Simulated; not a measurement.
With the unnamed program at the LDA level (PAW), TaS₂ in the hexagonal phase (P6_3/mmc; Ta on 2a, S on 4f, Ta on 2b, S on 4f) relaxes to a = 3.283 Å, c = 22.796 Å. Ta on 2a has 6 nearest neighbours from 2.44 Å (octahedral); S on 4f has 3 nearest neighbours from 2.44 Å (trigonal pyramidal); Ta on 2b has 6 nearest neighbours from 2.44 Å (trigonal prismatic); S on 4f has 3 nearest neighbours from 2.44 Å (trigonal pyramidal). Its formation energy from the elements is -1.16 eV/atom, with no fitted shifts.

Electronic character: metallic (no gap).

The bulk modulus is 47.6 GPa.

The start of the workflow was typed in or built on a structure type; the Crystallography Open Database files this formula in space group No. 194, but the cells were not matched. Its standing as an ambient phase is unchecked. The cell was relaxed with LDA under the symmetry of its start; whether a distortion lowers the energy is not shown. No spin polarisation was allowed. A crystal of weakly bound layers computed without a dispersion correction: the cell and the soft elastic constants depend strongly on that. The references are the lowest solids computed at this level, not always the standard phases. Spin–orbit coupling is left out wherever it is not named.

Potentials: the earlier of the program's two PAW sets. The files were generated under PBE; for other functionals the program regenerates the frozen cores, and for LDA and PBEsol the local potential too.
